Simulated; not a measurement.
## How far is this GaS2 from the hull?

These are results of DFT PBE, scalar-relativistic, plane waves, PAW, not measurements. All cells share a 420 eV cutoff and Γ-centred k meshes spaced at most about 0.3 Å⁻¹ (about 0.25 or finer for metals, 2π included). No spin polarisation.

Energies over the elements count from the elements' standard structures at the same level, with no fitted energy shifts.

Temperature and zero-point effects are left out. The reference form of S is held partly by dispersion forces, which this level lacks.

The competitors are the elements and 2 reference phases of this chemical system (from databases or known types: Ga2S3, GaS), relaxed at the same level; other known phases may be missing.

The candidate was reached from: FeSn2 type (I4/mcm).

```cif
data_structure
_symmetry_space_group_name_H-M 'I4/mcm'
_symmetry_Int_Tables_number 140
_cell_length_a 5.8911
_cell_length_b 5.8911
_cell_length_c 6.8148
_cell_angle_alpha 90.000
_cell_angle_beta 90.000
_cell_angle_gamma 90.000
_cell_volume 236.51
loop_
_atom_site_label
_atom_site_type_symbol
_atom_site_symmetry_multiplicity
_atom_site_Wyckoff_symbol
_atom_site_fract_x
_atom_site_fract_y
_atom_site_fract_z
_atom_site_occupancy
Ga1 Ga 4 a 0.00000 0.00000 0.25000 1
S1 S 8 h 0.12185 0.62185 0.00000 1
```

The lowest competing mixture at this composition:

| phase | space group | source | share of atoms | ΔE_f (eV/atom) |
| --- | --- | --- | --- | --- |
| S | - | element | 0.1667 | -0.0011 |
| Ga2S3 | Cc (No. 9) | COD | 0.8333 | -0.671 |

The lowest database cell of S (-0.0011) lies slightly below the reference, hence the non-zero entry.

Q: What are the hull's energy here, the candidate's formation energy and its margin?

A: The hull lies at -0.559 eV/atom, the weighted sum of the last column. The candidate has -0.056 eV/atom, which is 0.50 eV/atom above it. The candidate matches no cell in the subsets of the Crystallography Open Database and the Materials Project at hand. The margin is far too high for a likely synthesis. It holds S–S pairs (shortest 2.03 Å).
